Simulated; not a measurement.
Barrier of one jump, Mg in CaO

These are results of an electronic-structure code, DFT PBE, scalar-relativistic, plane waves, PAW, not measurements. (420 eV cutoff, 2×2×2 k-mesh, Gaussian smearing of 0.02 eV, no spin polarisation)

In a supercell of 16 host sites with charge +2, interstitial Mg hops to an equivalent place, moving 2.42 Å between the relaxed ends. Climbing-image nudged elastic band at fixed cell with images 0 (start) to 4 (end), the path measured over all atoms, converged to 0.05 eV/Å; the order of the saddle wasn't checked, and the small cell leaves errors of about a tenth of an eV. At the top the atom squeezes straight between two others, where symmetry can hold a band on a ridge, so a bent path, such as one by way of a neighbouring hole, may have a much lower barrier.

Start:

```xyz
17
Lattice="0.0000 4.8308 -4.8308 -4.8308 0.0000 -4.8308 -4.8308 4.8308 0.0000" Properties=species:S:1:pos:R:3 pbc="T T T"
Ca   -2.4259    4.8413   -2.4259
Ca   -7.2567    2.4079   -4.8233
Ca   -4.8233    4.8413   -4.8233
Ca   -4.9823    2.5669   -2.2669
Ca    0.0075    2.4079   -2.4260
Ca   -4.9823   -0.1485   -4.9823
Ca   -2.2669    2.5670   -4.9823
Ca   -2.2669   -0.1485   -2.2669
O    -4.7548    4.9100   -7.3254
O    -4.7548    2.3394   -4.7548
O    -2.4185    4.8339   -4.8308
O    -2.4946    2.3394   -2.4946
O    -7.2493    7.2462   -7.2493
O    -7.3254    4.9100   -4.7548
O    -4.8308    7.2462   -4.8308
O    -4.8308    4.8339   -2.4185
Mg   -3.6247    1.2093   -3.6247
```

Atom 17 jumps to (-6.040, 1.206, -3.625) Å.

(1) Give the energy along the band and the structure at its top.

## Answers

(1)
```
image path (Å) E − E(0) (eV) Mg x (Å) Mg y (Å) Mg z (Å) force on Mg (eV/Å)
    0      0.00          0.000    -3.625     1.209    -3.625                0.00
    1      0.76          0.760    -4.141     1.208    -3.625                1.92
    2      1.53          2.105    -4.832     1.208    -3.625                0.00
    3      2.29          0.760    -5.524     1.207    -3.625                1.92
    4      3.05          0.000    -6.040     1.206    -3.625                0.00
```

Barrier 2.10 eV. Image 2:
```xyz
17
Lattice="0.0000 4.8308 -4.8308 -4.8308 0.0000 -4.8308 -4.8308 4.8308 0.0000" Properties=species:S:1:pos:R:3 pbc="T T T"
Ca   -2.4042    4.8346   -2.4207
Ca   -7.2350    2.4116   -4.8286
Ca   -4.8323    4.8474   -4.8157
Ca   -4.8323    2.7615   -2.0708
Ca   -0.0015    2.3987   -2.4336
Ca   -4.8323   -0.3461   -5.1784
Ca   -2.4297    2.4116   -4.8286
Ca   -2.4297    0.0038   -2.4207
O    -4.8323    4.7339   -7.1508
O    -4.8323    2.5123   -4.9293
O    -2.1789    4.8839   -4.7792
O    -2.6551    2.3623   -2.4701
O    -7.0096    7.1931   -7.3008
O    -7.4858    4.8839   -4.7792
O    -4.8323    7.1704   -4.7566
O    -4.8323    4.9065   -2.4927
Mg   -4.8324    1.2077   -3.6247
```

Cost: 1 run of about 1.1 core-minutes, on AMD EPYC 9R45 (Zen 5) (shared hosts).